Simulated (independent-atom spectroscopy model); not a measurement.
**Ba₂DyBiO₆: electron backscattering and penetration**

Material: Ba₂DyBiO₆, density 7.797 g/cm³ (from a cell in the Crystallography Open Database). Monte Carlo simulation with 6000 electron tracks, free-atom Dirac elastic cross sections and the Joy-Luo stopping power; no straggling, secondaries or channelling.

Input settings:

```yaml
task: "sem"
elements: ["Ba", "Dy", "Bi", "O"]
counts: [2, 1, 1, 6]
density: 7.797   # g/cm^3
beam_energy: [15, 20, 30]   # keV
tilt: 30   # deg
```

Beam tilt 30° from the normal.

```tsv
beam (keV)	backscatter coefficient	mean exit energy / beam energy	depth holding 99 % of tracks (nm)	median deposition depth (nm)	radius holding 90 % of exits (nm)
15	0.45	0.76	780	220	420
20	0.45	0.76	1200	350	660
30	0.46	0.76	2300	660	1300
```

Run: 2.2 s of CPU time on 1 thread of Intel(R) Xeon(R) Processor @ 2.60GHz (shared host), peak memory 0.87 GiB.
